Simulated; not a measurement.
Input:

TaS$_{2}$ (CdI2 type)

```yaml
crystal:
  lattice:
    - [3.32882, 0.00000, 0.00000]
    - [-1.66441, 2.88285, 0.00000]
    - [0.00000, 0.00000, 5.78549]
  atoms:
    - { symbol: Ta, position: [0.00000, 0.00000, 0.00000] }
    - { symbol: S, position: [0.33333, 0.66667, 0.26700] }
    - { symbol: S, position: [0.66667, 0.33333, 0.73300] }
```

In this cell atom 3 (S, nearest neighbour Ta at 2.466 Å; its periodic images, 3.3 Å or more away, move with it) is moved by s along Cartesian z, unit vector (0.000, 0.000, 1.000); all other atoms and the cell stay fixed.

Method: PBE-D3(BJ) (plane waves to 420 eV, PAW, scalar-relativistic). k mesh 13×13×7 (Γ-centred), Fermi-Dirac smearing 0.05 eV. The energy includes the smearing's −TS. With partly filled bands, energies and forces of such displacements shift with the k mesh and the smearing. Spin-orbit coupling is left out, though Ta is heavy. TaS2 is run without spin polarisation. TaS2 was relaxed with its symmetry unable to fall. The zero of ΔE is the undisplaced structure.

The scan covers s from -0.490 to 0.490 Å in 11 points.

Problem. Is the energy the same for displacements of ±0.490 Å, and if not, which side lies higher?

Solution. Not even: the positive side lies higher at ±0.490 Å. With its periodic images moving along, the atom's site symmetry in this cell is 3m..

Problem. What force acts on the atom along the line at s = -0.490 Å?

Solution. 4.31 eV/Å.

Problem. What is the force constant k = d²E/ds² of this move at s = 0?

Solution. 14.4 eV/Å².

(For displaced atoms, the force is minus the slope of the energy, and its curvature is a force constant, which sets phonon frequencies.)
